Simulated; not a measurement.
InGaAs$_{2}$:
```
CELL_PARAMETERS angstrom
      2.07623     1.19871     6.80690
     -2.07623     1.19871     6.80690
      0.00000    -2.39743     6.80690
ATOMIC_POSITIONS crystal
  In 0.62433 0.62433 0.62433
  Ga 0.12501 0.12501 0.12501
  As 0.00527 0.00527 0.00527
  As 0.49537 0.49537 0.49537
```

Relaxed with PBEsol. Special points in fractions of this cell's reciprocal vectors: Γ (0.000, 0.000, 0.000); T (0.500, 0.500, 0.500); H2 (0.813, 0.187, 0.500); H0 (0.500, -0.187, 0.187); L (0.500, 0.000, 0.000); S0 (0.344, -0.344, 0.000); S2 (0.656, 0.000, 0.344); F (0.500, 0.000, 0.500).

**Question.** List the band energies nearest the Fermi level at these points for PBEsol (plane waves, PAW).

**Answer.** In eV from the Fermi level; about four levels below and three above (degenerate sets whole), none deeper than 8.9 eV; points with the same levels are listed once.

```csv
k,below,above
Γ,-0.46 -0.15 -0.02 -0.02,0.97 3.59 3.59
T,-1.02 -1.02 -0.43 -0.43,0.52 1.73 4.10 4.10
H2,-3.67 -3.38 -2.18 -1.97,2.22 2.33 4.58
L,-3.15 -3.04 -2.23 -1.69,1.64 2.47 4.11
S0,-3.77 -3.33 -2.28 -1.95,1.99 3.12 3.91
F,-2.61 -2.60 -1.19 -1.08,0.65 1.32 1.70
```

Space group R3m. The workflow started from a Materials Project entry (that database holds measured and hypothetical structures alike); the Crystallography Open Database copy checked does not list it. With In and Ga taken as one species the cell has the higher symmetry F-43m, so it may be an ordered model of a mixed-site phase. Whether it is the stable phase at ambient conditions was not checked. The PBEsol relaxation kept the symmetry of its start; whether a distortion lowers the energy is not shown. The Fermi level of a semimetal is unsure by some 0.05 eV on such meshes. Scalar-relativistic: spin–orbit coupling is off unless named, which matters more the heavier the elements.

Potentials: the later of the program's two PAW sets.
